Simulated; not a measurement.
As (A7 type, space group R-3m)

```
CELL_PARAMETERS angstrom
      1.87288     1.08131     3.25124
     -1.87288     1.08131     3.25124
      0.00000    -2.16262     3.25124
ATOMIC_POSITIONS crystal
  As 0.23276 0.23276 0.23276
  As 0.76724 0.76724 0.76724
```

Scan: atom 2 (As, nearest neighbour As at 2.518 Å; its periodic images, 3.7 Å or more away, move with it) is displaced along Cartesian [110], direction (0.707, 0.707, 0.000) in Cartesian axes, by s. The other atoms stay.

Computed with PBEsol-D3(BJ) (plane waves to 420 eV, PAW, scalar-relativistic). k mesh 12×12×12 (Γ-centred), Fermi-Dirac smearing 0.05 eV. E stands for the smeared free energy. Stress and pressure are positive under compression. With partly filled bands, energies and forces of such displacements shift with the k mesh and the smearing. As was relaxed with its symmetry unable to fall. The PAW data are the program's earlier set. ΔE is measured from the undisplaced structure.

Problem. Estimate the ΔE (meV/cell) and P (GPa) for s (Å) = -0.250, -0.150, -0.100, 0.050, 0.250.

Solution. 
```
s (Å)   ΔE (meV/cell)  P (GPa)
------  -------------  -------
-0.250            125      2.4
-0.150             41      0.8
-0.100             18      0.3
0.050               4      0.1
0.250              90      1.9
```

(For displaced atoms, the force is minus the slope of the energy, and its curvature is a force constant, which sets phonon frequencies.)
